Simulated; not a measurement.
## Computed scan of one atom of the cell: TiSi2 (C54 type, space group Fddd)

Starting cell, TiSi₂ (C54 type, space group Fddd):

```
TiSi2
1.0
    0.00000     4.13243     4.28241
    2.40310     0.00000     4.28241
    2.40310     4.13243     0.00000
Si Ti
4 2
Direct
  0.66301   0.33699   0.66301
  0.33699   0.66301   0.33699
  0.58699   0.91301   0.58699
  0.91301   0.58699   0.91301
  0.00000   0.00000   0.00000
  0.25000   0.25000   0.25000
```

In this cell atom 6 (Ti, nearest neighbour Si at 2.558 Å; its periodic images, 4.8 Å or more away, move with it) is moved by s along Cartesian x, unit vector (1.000, 0.000, 0.000); all other atoms and the cell stay fixed.

All values below come from PBE (plane waves to 420 eV, PAW, scalar-relativistic). k mesh 10×10×10 (Γ-centred), Fermi-Dirac smearing 0.05 eV. E stands for the smeared free energy. Compression counts positive. With partly filled bands, energies and forces of such displacements shift with the k mesh and the smearing. F∥ is the force on the atom along that direction. The PAW data are the program's earlier set. TiSi2 is run without spin polarisation. TiSi2 was relaxed with its symmetry unable to fall. ΔE is measured from the undisplaced structure.

```tsv
s (Å)	ΔE (meV/cell)	F∥ (eV/Å)	P (GPa)
-0.260	430	3.352	2.2
-0.208	274	2.655	1.4
-0.156	154	1.977	0.8
-0.104	68	1.311	0.4
-0.052	17	0.654	0.1
0.000	0	0.000	0.0
0.052	17	-0.654	0.1
0.104	68	-1.311	0.4
0.156	154	-1.977	0.8
0.208	274	-2.655	1.4
0.260	430	-3.352	2.2
```

Read from the data:

Energy at s = 0.260 Å: 430 meV/cell
Force along the line at s = -0.260 Å: 3.35 eV/Å
Symmetry of the curve: even: the same for both signs
Shape of the curve: a single well with its minimum at or next to zero displacement
Force constant k = d²E/ds² at s = 0 (finite differences): 12.6 eV/Å²
Harmonic estimate at the end of the scan: ½ks² = 425 meV/cell against the computed 430 meV/cell, so the well is close to harmonic there

(For displaced atoms, the force is minus the slope of the energy, and its curvature is a force constant, which sets phonon frequencies.)
